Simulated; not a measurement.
BiRhS in space group P2_13 (No. 198; Bi on 4a, Rh on 4a, S on 4a) at seven volumes, plane-wave PAW r²SCAN, atoms relaxed at each in a fixed cubic cell. One row is withheld.

| V (Å³/atom) | P (GPa) |
|---|---|
| 17.922 | 14.28 |
| 18.513 | ? |
| 19.103 | 3.92 |
| 19.694 | 0.01 |
| 20.285 | -3.26 |
| 20.876 | -5.99 |
| 21.467 | -8.24 |

Q: Fit the shown pressures and predict the withheld one.

A: Third-order Birch–Murnaghan: P = (3/2)B₀(x^(7/2) − x^(5/2))[1 + (3/4)(B′ − 4)(x − 1)] with x = (V₀/V)^(2/3). Least squares on the six rows gives V₀ = 19.695 Å³/atom, B₀ = 119.1 GPa, B′ = 5.09. At V = 18.513, x = 1.0421 and P = 8.63 GPa. The run itself gave 8.64 GPa.

The first step of the workflow began from a Materials Project structure, measured or hypothetical; the Crystallography Open Database copy checked does not list it. Its standing as an ambient phase is unchecked. The r²SCAN relaxation kept the symmetry of its start; its stability against distortions is not shown here. The run is not spin-polarised. Spin–orbit coupling is left out wherever it is not named.

Potentials: the later of the program's two PAW sets.
